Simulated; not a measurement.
Ni (bcc (W type), Im-3m) at seven volumes, DFT-PBEsol with PAW potentials, scaled uniformly. One row is withheld.

```csv
V (Å³/atom),P (GPa)
9.524,25.04
9.838,?
10.152,7.17
10.466,0.00
10.780,-6.09
11.094,-11.23
11.408,-15.55
```

Fit the shown pressures and predict the withheld one.

P = (3/2)B₀(x^(7/2) − x^(5/2))[1 + (3/4)(B′ − 4)(x − 1)] with x = (V₀/V)^(2/3). Least squares on the six rows gives V₀ = 10.467 Å³/atom, B₀ = 217 GPa, B′ = 4.23. At V = 9.838, x = 1.0422 and P = 15.34 GPa. The run itself gave 15.58 GPa.

The first step of the workflow began from a Materials Project structure, measured or hypothetical; the Crystallography Open Database copy checked does not list it. It is not the phase usual at ambient conditions (space group No. 225). The PBEsol relaxation kept the symmetry of its start. At this level the phase is mechanically unstable. Magnetic state: ferromagnetic, chosen from 3 collinear starts compared on coarse meshes (ties went to the first, and starts can fall back to one state), not a proven ground state.

Potentials: the earlier of the program's two PAW sets. The files were generated under PBE; for other functionals the program regenerates the frozen cores, and for LDA and PBEsol the local potential too.
